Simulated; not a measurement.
Consider the following.

H:
```cif
data_H4
_chemical_formula_sum 'H4'
_space_group_name_H-M_alt 'P 1'
_space_group_IT_number 1
_cell_length_a 5.21679
_cell_length_b 5.21679
_cell_length_c 7.48873
_cell_angle_alpha 90.000
_cell_angle_beta 90.000
_cell_angle_gamma 120.000
loop_
_space_group_symop_operation_xyz
  'x, y, z'
loop_
_atom_site_label
_atom_site_type_symbol
_atom_site_fract_x
_atom_site_fract_y
_atom_site_fract_z
_atom_site_occupancy
H1 H 0.33333 0.66667 0.20051 1
H2 H 0.66667 0.33333 0.79949 1
H3 H 0.66667 0.33333 0.70051 1
H4 H 0.33333 0.66667 0.29949 1
```

This is the r²SCAN-relaxed structure.

Question: All from r²SCAN in a plane-wave PAW code, unless another level is named. Estimate the band gap.

Answer: 11.24 eV (smallest direct gap 11.24 eV).

Question: What about the valence-band maximum?

Answer: on the Γ–M line, 25 % of the way from Γ.

Question: What about the conduction-band minimum?

Answer: at Γ.

Space group P6_3/mmc. The r²SCAN relaxation kept the symmetry of its start. The substance is a gas or liquid at ambient conditions; this is its low-temperature solid. A crystal of weakly bound units computed without a dispersion correction: the cell and the soft elastic constants depend strongly on that.

Potentials: the later of the program's two PAW sets.
